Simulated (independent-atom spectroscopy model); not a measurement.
## Sb₂Pt: electron backscattering and penetration

Material: Sb₂Pt, density 10.908 g/cm³ (from a cell in the Crystallography Open Database). Monte Carlo simulation with 6000 electron tracks, free-atom Dirac elastic cross sections and the Joy-Luo stopping power; no straggling, secondaries or channelling.

Input settings:

```yaml
task: "sem"
elements: ["Sb", "Pt"]
counts: [2, 1]
density: 10.908   # g/cm^3
beam_energy: [3, 25, 50]   # keV
tilt: 30   # deg
```

Beam tilt 30° from the normal.

```csv
beam (keV),backscatter coefficient,mean exit energy / beam energy,depth holding 99 % of tracks (nm),median deposition depth (nm),radius holding 90 % of exits (nm)
3,0.46,0.74,55,14,25
25,0.48,0.78,1300,350,690
50,0.49,0.79,3800,1100,2100
```

Run: 2.1 s of CPU time on 1 thread of Intel(R) Xeon(R) Processor @ 2.60GHz (shared host), peak memory 0.87 GiB.
